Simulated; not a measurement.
CsLiWO4 in space group I-4 (No. 82; Cs on 2a, Li on 2c, W on 2b, O on 8g) at seven volumes, PBEsol in a plane-wave PAW code, shape and atoms relaxed at each. One row is withheld.

| V (Å³/atom) | P (GPa) | gap on the k-mesh (eV) |
|---|---|---|
| 18.464 | 2.69 | 5.09 |
| 19.072 | 1.63 | 5.02 |
| 19.681 | 0.74 | 4.93 |
| 20.290 | 0.00 | 4.85 |
| 20.899 | -0.67 | 4.76 |
| 21.507 | ? | ? |
| 22.116 | -1.65 | 4.60 |

Question: Fit the shown pressures and predict the withheld one.

Answer: P = (3/2)B₀(x^(7/2) − x^(5/2))[1 + (3/4)(B′ − 4)(x − 1)] with x = (V₀/V)^(2/3). Least squares on the six rows gives V₀ = 20.277 Å³/atom, B₀ = 23.2 GPa, B′ = 4.55. At V = 21.507, x = 0.9615 and P = -1.20 GPa. The run itself gave -1.20 GPa.

Question: Do the same for the gap.

Answer: A parabola in y = ln(V/V₀) gives E_g = 4.85 + (-2.8)y + (-2)y² eV; at y = 0.0589 that is 4.68 eV. The run gave 4.68 eV.

The workflow started from a Materials Project entry (that database holds measured and hypothetical structures alike); the Crystallography Open Database copy checked does not list it. Whether it is the stable phase at ambient conditions was not checked. The cell was relaxed with PBEsol under the symmetry of its start; its stability against distortions is not shown here. No spin polarisation was allowed. No Hubbard U is applied. Spin–orbit coupling is left out wherever it is not named.

Potentials: the later of the program's two PAW sets.
